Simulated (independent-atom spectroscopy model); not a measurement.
Model calculation of the angle-resolved photoelectron peak ratio of a uniform film on a substrate, with effective attenuation lengths from TPP-2M inelastic mean free paths (nominal band gaps) corrected for elastic scattering by the single-scattering albedo, Dirac-Hartree-Slater cross sections, magic-angle geometry in the dipole approximation. Angles are from the surface normal. Film B₄C (2.5 g/cm³) on GaN (6.15 g/cm³), photon energy 1486.7 eV, peaks B 1s (film) and Ga 2p3/2 (substrate).

Attenuation lengths: 2.93 nm for the film peak in the film, 1.04 nm for the substrate peak in the film and 0.707 nm in the substrate.

Problem. The model is R = R∞·[1 − exp(−d/(L_f cos θ))]/exp(−d/(L_s cos θ)), with L_f and L_s the lengths of the film and substrate peaks in the film, and R∞ = 0.2308 the ratio of the two bulk signals. How thick is the film?

```
emission angle (°)  film/substrate ratio
                 0                 0.246
                10                 0.253
                20                 0.278
                30                 0.329
                40                 0.430
                45                 0.518
                50                 0.653
                55                 0.878
```

Solution. d = 1.2 nm. At normal emission 1 − exp(−d/L_f) = 0.336 and exp(−d/L_s) = 0.316, which gives R ≈ 0.246.
